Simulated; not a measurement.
LaCl under several functionals and dispersion corrections (calculated)

Starting cell:

Space group R-3m:H (No. 166). a = 4.040 Å, b = 4.040 Å, c = 28.458 Å, α = 90.00°, β = 90.00°, γ = 120.00°
```tsv
atom	site	symmetry	x	y	z
La	6c	3m	0.3333	0.6667	0.8840
Cl	6c	3m	0.6667	0.3333	0.7215
```

Plane waves and PAW, scalar-relativistic (no spin–orbit coupling), 6×6×6 k-mesh. No spin polarisation. In the setting of the table the starting cell (space group R-3m) has 9.769 × 9.769 × 9.769 Å, angles 23.9 / 23.9 / 23.9°. Each functional was followed to zero pressure with shape and atoms relaxed, then fitted over four more volumes within ±4 % of it.

Task: What cell, stiffness and gap does each give?

Result: 
```csv
functional,V0 (Å³/atom),cell,B0 (GPa),B′ from the pressures,gap on the mesh,cutoff (eV)
r2SCAN + D3(BJ)-ATM,32.60,"9.513 × 9.513 × 9.513 Å, angles 24.6 / 24.6 / 24.6°",18,–,zero (metallic on this mesh),500
r2SCAN + D4,32.94,"9.577 × 9.577 × 9.577 Å, angles 24.4 / 24.4 / 24.4°",17,–,zero (metallic on this mesh),500
```

The volumes span 1.1 %, from r2SCAN + D3(BJ)-ATM to r2SCAN + D4; the larger cell is the softer one (17 against 18 GPa). B′ is left blank where a third-order fit to these five points leaves it in doubt. Of 5 runs of this kind 3 are left out: 3 are in doubt (a loose fit, a gap or moment that comes and goes along the fit, no cell at zero pressure, a state that may not be the lowest or a known fault).

Points behind the fit for r2SCAN + D4:

| V (Å³/atom) | E − Emin (meV/atom) | P (GPa) |
| --- | --- | --- |
| 31.690 | 2.83 | 0.82 |
| 32.350 | 0.61 | 0.35 |
| 33.010 | 0.00 | 0.00 |
| 33.670 | 0.79 | -0.30 |
| 34.331 | 2.60 | -0.52 |

Run times: 12 of the runs behind this (inputs of 4 atoms) took 20 to 29 s of wall time each (median 27 s), on 4 threads of Arm Neoverse V1. Launch command: `dft run input.yaml --threads 4 --pin off --max-ram 6144MiB --backend cpu --events-out ev --progress --plain --runs-dir out`. The hosts were shared, so the times are rough. The program was a development build.
